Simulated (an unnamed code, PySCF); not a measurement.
### Question
Name substances whose values fall in all of these windows: highest occupied level -15 to -10 eV (PBE/def2-TZVPD, PySCF); vertical ionisation energy (to the doublet) 12 to 17 eV (CCSD(T)/CBS(def2-TZVPPD,def2-QZVPPD), the unnamed code).

### Answer
Several could match; three that do, all of them cations:

```json
[
 {"substance": "CdI+ (SMILES [Cd+][I])", "highest occupied level": "-11.86 eV", "vertical ionisation energy (to the doublet)": "15.08 eV", "conditions": "gas phase, geometry B3LYP-D3(BJ)/def2-TZVP; geometry B3LYP-D3(BJ)/def2-TZVP (unnamed code). Frozen core, no spin-orbit coupling"},
 {"substance": "BrZn+ (SMILES [Zn+][Br])", "highest occupied level": "-13.15 eV", "vertical ionisation energy (to the doublet)": "16.73 eV", "conditions": "gas phase, geometry PBE0-D3(BJ)/def2-TZVP; geometry B3LYP-D3(BJ)/def2-TZVP (unnamed code). Frozen core, no spin-orbit coupling"},
 {"substance": "HgI+ (SMILES [I][Hg+])", "highest occupied level": "-12.29 eV", "vertical ionisation energy (to the doublet)": "15.64 eV", "conditions": "gas phase, geometry B3LYP-D3(BJ)/def2-TZVP; geometry B3LYP-D3(BJ)/def2-TZVP (unnamed code). Frozen core, no spin-orbit coupling"}
]
```

Stability and synthesis are not judged here.
